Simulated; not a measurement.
GaN:
```
CELL_PARAMETERS angstrom
      0.00000     2.22769     2.22769
      2.22769     0.00000     2.22769
      2.22769     2.22769     0.00000
ATOMIC_POSITIONS crystal
  N  0.75000 0.75000 0.75000
  Ga 0.00000 0.00000 0.00000
```

Cartesian axes are those of the cell as given.

**Question.** Give the high-frequency dielectric tensor and the Born effective charge tensors of the independent atoms from DFPT, the unnamed program at the LDA level (PAW).

**Answer.** 
ε∞:
```
5.77  0.00  0.00
0.00  5.77  0.00
0.00  0.00  5.77
```
Z* of atom 1 (N), rows: field, columns: displacement, in e:
```
-2.63   0.00   0.00
 0.00  -2.63   0.00
 0.00   0.00  -2.63
```
Z* of atom 2 (Ga), rows: field, columns: displacement, in e:
```
2.63  0.00  0.00
0.00  2.63  0.00
0.00  0.00  2.63
```

Space group F-43m (zinc blende). The LDA relaxation kept the symmetry of its start; phonons on a q-mesh show no instability. Spin–orbit coupling is left out wherever it is not named.

Potentials: the later of the program's two PAW sets.
